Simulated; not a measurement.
**Notes on LaPt₅**

```
La Pt
1.0
     2.68330    4.64761    0.00000
    -2.68330    4.64761    0.00000
     0.00000    0.00000    4.40025
La Pt
1 5
Direct
  0.00000 0.00000 0.00000
  0.50000 0.50000 0.50000
  0.50000 0.00000 0.50000
  0.00000 0.50000 0.50000
  0.33330 0.33340 0.00000
  0.66660 0.66670 0.00000
```

Level: r2SCAN, no spin polarisation; 500 eV; 7×7×8 Γ-centred mesh; fermi-dirac occupations (width 0.0573 eV); the program, fixed geometry.

(1) How is the charge shared?

(2) What is the formation energy?

(3) Is the cell too large or too small?

(4) What do density and ELF say about some of the short contacts?

(5) What happens at the Fermi level?

Origin: a known structure type with other elements, at an estimated volume, so it need not be a known compound. Caveats: f levels without a U or exact exchange are poorly placed.

Results:

(1) Bader charges in e: La +1.79, Pt -0.40 to -0.33. In the mean La gives up most and Pt takes most.

(2) -0.83 eV an atom against the elements' usual phases (free molecules for gases, crystals otherwise, with no correction for O₂ or N₂), so it is bound against them; other compounds may still compete. Relaxing would lower it.

(3) The pressure is 4.1 GPa (compression positive), so with the atoms held at these fractions the cell would first expand. The principal stresses 2.7, 4.7, 4.7 GPa differ, so its shape would change too.

(4) Pt–Pt at 2.68 Å: least valence density 0.45 e/Å³ and ELF 0.31 there. La–Pt at 3.10 Å: least valence density 0.22 e/Å³ and ELF 0.15 there. These are pseudo-fields; inside the PAW spheres they differ from the all-electron ones.

(5) It is a metal, with about 3.5 states/eV a cell as the mean within 0.25 eV of the Fermi level, mostly Pt d (80 %).

Run time: the run behind this (6 atoms in its input) took 47 s of wall time on one thread (processor not recorded). The program was a development build.
